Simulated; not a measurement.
# AlReSi: how the k-point mesh moves the results

These are results of DFT PBE, scalar-relativistic, plane waves, PAW, not measurements.

```cif
data_structure
_symmetry_space_group_name_H-M 'P 1'
_symmetry_Int_Tables_number 1
_cell_length_a 4.5491
_cell_length_b 4.5779
_cell_length_c 4.5269
_cell_angle_alpha 138.883
_cell_angle_beta 139.379
_cell_angle_gamma 58.998
_cell_volume 40.00
loop_
_atom_site_label
_atom_site_type_symbol
_atom_site_fract_x
_atom_site_fract_y
_atom_site_fract_z
_atom_site_occupancy
Al1 Al 0.68731 0.69178 0.02523 1
Si1 Si 0.35629 0.34111 0.00607 1
Re1 Re 0.98329 0.01836 0.99820 1
```

* plane-wave cutoff: 420 eV
* occupation rule: Gaussian smearing, 0.02 eV
* spin treatment: unpolarised

The atoms are held and the k-point mesh is swept. Energies are extrapolated to zero smearing and count from the reference run, 10×10×12. The cell was strained and its atoms displaced at random, so that forces don't vanish. The meshes are Γ-centred. Spin–orbit coupling is left out. Pressure is positive in compression.

```tsv
mesh	ΔE (meV/atom)	P (GPa)	largest change of a force component (eV/Å)	gap on mesh (eV)	irreducible points
1×1×1	2008	20.40	2.824	0.887	1
2×2×4	-88.6	6.91	0.281	0.284	12
4×4×4	?	?	?	?	?
4×4×6	?	?	?	?	?
6×6×8	0.01	7.31	0.002	0.315	148
10×10×12	0.00	7.31	0.000	0.131	604
```

Fill in the withheld rows.

The withheld rows:

```tsv
mesh	ΔE (meV/atom)	P (GPa)	largest change of a force component (eV/Å)	gap on mesh (eV)	irreducible points
4×4×4	16.9	7.62	0.031	0.294	36
4×4×6	4.36	7.37	0.013	0.300	52
```

Run times: 6 timed runs behind this (PBE single point; inputs of 3 atoms) took 0.32 to 9.6 s of wall time each (median 0.91 s), on 2 threads (processor not recorded). The program was a development build.
